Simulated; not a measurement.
**Question.** LiHg (CsCl type, space group No. 221) is relaxed with PBE (plane waves, PAW). What lattice parameters of the conventional cell result?

**Answer.** a = 3.338 Å.

Space group Pm-3m (CsCl type). The workflow started from an entry of the Crystallography Open Database (COD). Whether it is the stable phase at ambient conditions was not checked. The PBE relaxation kept the symmetry of its start; its stability against distortions is not shown here. Spin–orbit coupling is left out wherever it is not named.

Potentials: the later of the program's two PAW sets.
